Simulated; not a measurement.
## ZnSe₂ and its competing phases

Theory: DFT PBE, scalar-relativistic, plane waves, PAW. All cells share a 420 eV cutoff and Γ-centred k meshes spaced about 0.3 Å⁻¹ or finer (0.25 for metals, 2π included). No spin polarisation.

Formation energies are uncorrected and refer to the elements' standard structures at the same level.

These are static total energies at zero pressure. No dispersion correction is applied, so the spacing and binding between layers, chains or molecules are poorly described (ZnSe2 Ibam). The reference form of Se is held partly by dispersion forces, which this level lacks.

The competitors are the elements and 2 reference phases of this chemical system (from databases or known types: ZnSe, ZnSe2), relaxed at the same level; other known phases may be missing.

The candidate was reached from: a cell proposed by chemical analogy.

```cif
data_structure
_symmetry_space_group_name_H-M 'Ibam'
_symmetry_Int_Tables_number 72
_cell_length_a 4.4427
_cell_length_b 9.1708
_cell_length_c 6.9316
_cell_angle_alpha 90.000
_cell_angle_beta 90.000
_cell_angle_gamma 90.000
_cell_volume 282.42
loop_
_atom_site_label
_atom_site_type_symbol
_atom_site_symmetry_multiplicity
_atom_site_Wyckoff_symbol
_atom_site_fract_x
_atom_site_fract_y
_atom_site_fract_z
_atom_site_occupancy
Zn1 Zn 4 a 0.50000 0.50000 0.75000 1
Se1 Se 8 j 0.65801 0.88889 0.00000 1
```

Question: Is it stable, and against what?

Answer: Not stable. Its formation energy is -0.357 eV/atom. The lowest competing mixture at this composition is this:

```tsv
phase	space group	source	share of atoms	ΔE_f (eV/atom)
Se	-	element	0.3333	0.000
ZnSe	F-43m (No. 216)	Materials Project	0.6667	-0.713
```

The mixture lies at -0.475 eV/atom, and the candidate lies 118 meV/atom above it. The candidate matches no cell in the subsets of the Crystallography Open Database and the Materials Project at hand. It is metastable at best. Phonons aren't part of this comparison. It holds Se–Se pairs (shortest 2.47 Å).
